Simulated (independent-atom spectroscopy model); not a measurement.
BaNd₂NiO₅: microprobe k-ratios

Material: BaNd₂NiO₅, density 7.087 g/cm³ (from a cell in the Crystallography Open Database). Simulated microprobe data: single-scattering Monte Carlo (8000 tracks, Dirac elastic cross sections, Joy-Luo stopping), k-ratios against notional pure-element standards, absorption on the way out, no fluorescence or Coster-Kronig feeding. H to Be give no line. Absorption of lines under 1 keV comes from tables that are poor there, so their k-ratios are uncertain by tens of per cent; lines near an edge of the matrix are ill-defined too.

Beam 20 keV at normal incidence, take-off angle 52.5°.

| line | mass share (%) | k-ratio | k / mass fraction | escaping fraction | mean depth (nm) |
| --- | --- | --- | --- | --- | --- |
| Ba Lα | 24.3 | 0.220 | 0.90 | 0.91 | 350 |
| Nd Lα | 51.1 | 0.479 | 0.94 | 0.94 | 340 |
| Ni Kα | 10.4 | 0.106 | 1.02 | 0.91 | 310 |
| O Kα | 14.2 | 0.105 | 0.74 | 0.34 | 430 |

Run: 1.1 s of CPU time on 1 thread of Intel(R) Xeon(R) Processor @ 2.60GHz (shared host), peak memory 0.87 GiB. The time includes the standards where they had not yet been cached.
